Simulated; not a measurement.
hypothetical HfO2 (CdI2 type)

```
CELL_PARAMETERS angstrom
      3.22655     0.00000     0.00000
     -1.61327     2.79427     0.00000
      0.00000     0.00000     4.55615
ATOMIC_POSITIONS crystal
  Hf 0.00000 0.00000 0.00000
  O  0.33333 0.66667 0.21085
  O  0.66667 0.33333 0.78915
```

The volume is varied about the relaxed value V₀ at fixed cell shape. The atoms relax within the cell's symmetry.

Method: r2SCAN+rVV10 (plane waves to 500 eV, PAW, scalar-relativistic). k mesh 12×12×8 (Γ-centred), Fermi-Dirac smearing 0.05 eV. Energies are smeared free energies. Compression counts positive. With the shape held, the modulus is that of even scaling; a crystal free to change shape is softer. HfO2 is run without spin polarisation. HfO2 was placed on the CdI2 prototype; in this space group it isn't among the measured cells at hand, so it is a hypothetical phase, unless it forms under other conditions; the measured ambient cells at hand have space group No. 14 or 225. HfO2 was relaxed with its symmetry unable to fall. Spin-orbit coupling is left out, though Hf is heavy. ΔE is measured from the relaxed starting cell.

```
V (Å³/atom)  ΔE (meV/atom)
-----------  -------------
11.502               164.0
11.940            withheld
12.378                52.8
12.816                22.3
13.254                 5.3
13.693                 0.0
14.131                 4.8
14.569                18.3
15.007                39.5
15.445                67.3
15.883               101.0
```

Question: Fit a third-order Birch-Murnaghan form (E₀, V₀, B₀, B₀′ free) to the given rows and predict ΔE at V = 11.940.

Answer: Least squares on the 10 given rows: ΔE = E₀ + (9V₀B₀/16)·y²·[2 + (B₀′ − 4)y], y = (V₀/V)^(2/3) − 1, with V₀ = 13.693 Å³/atom, B₀ = 115.8 GPa (160.2 GPa = 1 eV/Å³; the term in eV is multiplied by 1000), B₀′ = 3.52, E₀ = -0.09 meV/atom; root-mean-square residual 0.09 meV/atom. At 11.940 the fit gives 99.4 meV/atom; the calculation gives 99.1 meV/atom, so the interpolation is off by 0.3 (+0.3 %). For the pressure the fit gives 20.2 GPa against the computed 20.1 GPa.

(A scan under strain: stresses follow from slopes of the energy per volume, elastic moduli from its curvatures.)
